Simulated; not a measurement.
Mg4Au and its competing phases

All numbers below come from DFT PBE, scalar-relativistic, plane waves, PAW. Settings: cutoff 420 eV, Γ-centred meshes spaced at most about 0.3 Å⁻¹, and about 0.25 Å⁻¹ or finer for metals (2π included), Gaussian smearing. No spin polarisation.

Formation energies are uncorrected and refer to the elements' standard structures at the same level.

All energies are static (0 K, no zero-point motion). These runs have no spin–orbit coupling, which can matter for Au.

The competitors are the elements and 7 reference phases of this chemical system (from databases or known types: Mg2Au, Mg3Au, Mg3Au13, MgAu, MgAu2, MgAu3, MgAu5), relaxed at the same level; some compounds that the Crystallography Open Database lists (Mg13Au41) aren't among them, so the margin is a lower bound.

The candidate was reached from: random cell.

Space group Pm-3m (No. 221). a = 5.128 Å, b = 5.128 Å, c = 5.128 Å, α = 90.00°, β = 90.00°, γ = 90.00°
```
atom  site  symmetry       x       y       z
  Mg    3d    4/mm.m  0.5000  0.0000  0.0000
  Mg    1b      m-3m  0.5000  0.5000  0.5000
  Au    1a      m-3m  0.0000  0.0000  0.0000
```

The lowest competing mixture at this composition:

```csv
phase,space group,source,share of atoms,ΔE_f (eV/atom)
Mg,-,element,0.2000,-0.0019
Mg3Au,P6_3cm (No. 185),Materials Project,0.8000,-0.422
```

The lowest database cell of Mg (-0.0019) lies slightly below the reference, hence the non-zero entry.

Task: What are the hull's energy here, the candidate's formation energy and its margin?

Result: The hull lies at -0.338 eV/atom, the weighted sum of the last column. The candidate has -0.059 eV/atom, which is at least 0.28 eV/atom above it. The candidate matches no cell in the subsets of the Crystallography Open Database and the Materials Project at hand. A phase this far over the hull is unlikely to be made. Shaken at random and relaxed again it fell by 200 meV/atom, so it probably isn't a firm minimum.
